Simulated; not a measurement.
**PaS in the antiNiAs structure**

The computed numbers are results of PBEsol, scalar-relativistic (collinear spin) in a plane-wave PAW code at 420 eV, 10×10×6 k-mesh, Gaussian smearing of 0.05 eV; PAW files: the program's generated set soft_2.

```cif
data_structure
_symmetry_space_group_name_H-M 'P6_3/mmc'
_symmetry_Int_Tables_number 194
_cell_length_a 3.6158
_cell_length_b 3.6158
_cell_length_c 7.1001
_cell_angle_alpha 90.000
_cell_angle_beta 90.000
_cell_angle_gamma 120.000
_cell_volume 80.39
loop_
_atom_site_label
_atom_site_type_symbol
_atom_site_symmetry_multiplicity
_atom_site_Wyckoff_symbol
_atom_site_fract_x
_atom_site_fract_y
_atom_site_fract_z
_atom_site_occupancy
Pa1 Pa 2 c 0.33333 0.66667 0.25000 1
S1 S 2 a 0.00000 0.00000 0.00000 1
```

This is a trial structure: such lanthanide and actinide compounds mostly take the rock-salt structure.

Magnetic state: non-magnetic, site spin moments none.

The cell above was scaled in volume, and shape and atoms were relaxed at each volume within its symmetry. Energies are counted from the cell above.

```json
{"V (Å³/atom)": "19.29", "ΔE (meV/atom)": "14.5", "P (GPa)": "6.0"}
{"V (Å³/atom)": "19.70", "ΔE (meV/atom)": "3.5", "P (GPa)": "2.9"}
{"V (Å³/atom)": "20.10", "ΔE (meV/atom)": "0.0", "P (GPa)": "0.1"}
{"V (Å³/atom)": "20.50", "ΔE (meV/atom)": "3.2", "P (GPa)": "-2.5"}
{"V (Å³/atom)": "20.90", "ΔE (meV/atom)": "12.5", "P (GPa)": "-4.8"}
```

Q: What do the points give for the equilibrium volume, the bulk modulus and its pressure derivative (third-order Birch–Murnaghan)?

A: V0 = 20.10 Å³/atom, B0 = 134 GPa, B0′ isn't fixed: the energies give 4.5, and a fit of the pressures differs by over 0.35.

B0·V0 = 134.0 GPa × 20.10 Å³ = 16.80 eV/atom sets the scale: near the minimum ΔE ≈ ½ B0 V0 x², with x = V/V0 − 1, and a pressure of 1.3 GPa squeezes the volume by about 1 %. At the ends of the curve: x = −4.0 % predicts 13.4 meV/atom and the run gives 14.5; x = +4.0 % predicts 13.5 meV/atom and the run gives 12.5. The lopsidedness is anharmonic: atoms resist being pushed together more than being pulled apart.

These numbers lack spin–orbit coupling. The run wasn't fully tested for a lower electronic state. The starting moments died out; a magnetic state reached from other starts isn't excluded. The run is a metal.

Cost: 5 of the runs behind this (inputs of 4 atoms) took 15 to 20 s of wall time each (median 18 s), on 4 threads of Arm Neoverse V2. Launch command: `dft run input.yaml --threads 4 --pin off --max-ram 4096MiB --backend cpu --events-out ev --progress --plain --runs-dir out`. The hosts were shared with other jobs. The program was a development build.
